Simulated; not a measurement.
Crystals of one structure type (rock salt), relaxed and computed with r²SCAN (plane waves, PAW).

| crystal | a (Å) | gap (eV) | spin order and moments (μB) | ΔH_f (eV/atom) |
|---|---|---|---|---|
| TiN | 4.232 | none | not spin-polarised | -1.93 |
| VN | 4.102 | none | ferromagnetic; net 0.17 per atom; largest site about 0.4 | -1.14 |
| YN | 4.896 | 0.58 | not spin-polarised | -1.97 |
| LaN | ___ | ___ | not spin-polarised | ___ |
| LuN | 4.737 | 0.20 | not spin-polarised | -2.07 |
| WN | 4.332 | none | not spin-polarised | 0.31 |
| LaSe | 6.106 | none | not spin-polarised | -2.26 |

Some entries are withheld; supply them.


- LaN, a (Å): 5.305
- LaN, gap (eV): 0.20
- LaN, ΔH_f (eV/atom): -1.51

Spin orders computed, not proven ground states: VN, rock salt ferromagnetic. Standing as an ambient phase not checked: LaN, rock salt; LuN, rock salt; WN, rock salt; LaSe, rock salt. Unstable at this level: WN, rock salt. All cells were relaxed under the symmetry of their starts (and spin orders); stability against distortions was not tested throughout. Rows with no word on spin ran without spin polarisation. Spin–orbit coupling is left out wherever it is not named.

Potentials: the later of the program's two PAW sets.

Formation energies count from the lowest solids of the elements computed at the same level, not from gases.
